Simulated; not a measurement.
**NiAs-type RaS**

Method: PBEsol, scalar-relativistic; no spin polarisation; PAW, 600 eV, 6×6×4 k-mesh, Gaussian smearing of 0.05 eV; PAW files: the program's generated set soft_2.

```
Ra S
1.0
     4.49768    0.00000    0.00000
    -2.24884    3.89510    0.00000
     0.00000    0.00000    7.91440
Ra S
2 2
Direct
  0.00000 0.00000 0.00000
  0.00000 0.00000 0.50000
  0.33333 0.66667 0.25000
  0.66667 0.33333 0.75000
```

This is a trial structure: the heavier alkaline earths' oxides and chalcogenides take the rock-salt structure.

| Property | Result |
| --- | --- |
| Space group | P6_3/mmc (No. 194) |
| Volume | 34.66 Å³/atom |
| Band gap | 2.27 eV |
| Smallest direct gap | 2.46 eV |
| Formation energy from the elements (0 K, uncorrected) | -1.88 eV/atom |
| Bulk modulus (Birch–Murnaghan) | 40 GPa |
| Pressure derivative B0′ | 4.6 |
| Shear modulus (Hill) | 21 GPa |
| Young's modulus | 53 GPa |
| Poisson's ratio | 0.28 |
| Elastically stable | yes |

Formal charges Ra²⁺, S²⁻ balance and leave closed shells on every ion, so a band insulator is expected, and the gap is 2.27 eV.

Semilocal functionals underestimate band gaps, commonly by a third or more. Spin–orbit coupling, which matters for such heavy elements, is left out.

Wall-clock times with 4 atoms in the input, where recorded: PBEsol fixed-volume relaxation (4 runs), 4.5 to 7.8 s each; PBEsol single point, 12 s; PBEsol elastic-constant run, 42 s. They ran on 4 threads of Intel Xeon Platinum 8375C (Ice Lake). The times give a sense of scale, and aren't a controlled comparison. The hosts were shared, so the times are rough. The program was a development build.
